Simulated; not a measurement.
BN in space group P6_222 (No. 180; B on 3d, N on 3c) at seven volumes, plane-wave PAW LDA, shape and atoms relaxed at each. One row is withheld.

```
V (Å³/atom)  P (GPa)  gap on the k-mesh (eV)
-----------  -------  ----------------------
5.026          45.73                    3.77
5.192              ?                       ?
5.357          13.11                    3.71
5.523           0.00                    3.67
5.689         -11.38                    3.63
5.854         -21.25                    3.60
6.020         -29.81                    3.56
```

Problem. Fit the shown pressures and predict the withheld one.

Solution. P = (3/2)B₀(x^(7/2) − x^(5/2))[1 + (3/4)(B′ − 4)(x − 1)] with x = (V₀/V)^(2/3). Least squares on the six rows gives V₀ = 5.523 Å³/atom, B₀ = 407 GPa, B′ = 3.75. At V = 5.192, x = 1.0421 and P = 28.24 GPa. The run itself gave 28.26 GPa.

Problem. Do the same for the gap.

Solution. A parabola in y = ln(V/V₀) gives E_g = 3.67 + (-1.2)y + (-1)y² eV; at y = -0.0618 that is 3.74 eV. The run gave 3.74 eV.

The start of the workflow was typed in or built on a structure type; neither database checked (COD, Materials Project) lists it. It is none of the common forms of BN (wurtzite, layered hexagonal and zinc blende: space groups No. 186, 194 and 216). Symmetry was held in the LDA relaxation; phonons on a q-mesh show no instability. The crystal is a three-dimensional covalent network in which each atom has four neighbours of the other element, hence the high bulk modulus.

Potentials: the later of the program's two PAW sets.
